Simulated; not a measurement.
BaS:
```xyz
2
Lattice="0.0000 3.2041 3.2041 3.2041 0.0000 3.2041 3.2041 3.2041 0.0000" Properties=species:S:1:pos:R:3 pbc="T T T"
Ba     0.0000     0.0000     0.0000
S      3.2041     3.2041     3.2041
```

Relaxed with HSE06. Special points in fractions of this cell's reciprocal vectors: Γ (0.000, 0.000, 0.000); X (0.500, 0.000, 0.500); U (0.625, 0.250, 0.625); K (0.375, 0.375, 0.750); L (0.500, 0.500, 0.500); W (0.500, 0.250, 0.750).

Question: List the band energies nearest the valence-band maximum at these points for HSE06 (plane waves, PAW).

Answer: In eV from the valence-band maximum; about four levels below and three above (degenerate sets whole), none deeper than 8.9 eV; points with the same levels are listed once.

```tsv
k	below	above
Γ	0.00 0.00 0.00	4.62 5.01 5.01 5.01
X	-0.54 -0.14 -0.14	3.13 7.16 7.22
U	-0.94 -0.60 -0.54	4.32 7.06 7.84
L	-1.97 -1.07 -1.07	6.54 6.75 7.61 7.61
W	-1.13 -0.48 -0.48	5.33 5.33 7.53
```

Space group Fm-3m (rock salt). Symmetry was held in the HSE06 relaxation. The hybrid was solved on a coarse mesh, the path and, where they were found, the r²SCAN edge points; its band edges are the extreme levels among these. Spin–orbit coupling is left out wherever it is not named.

Potentials: the later of the program's two PAW sets.
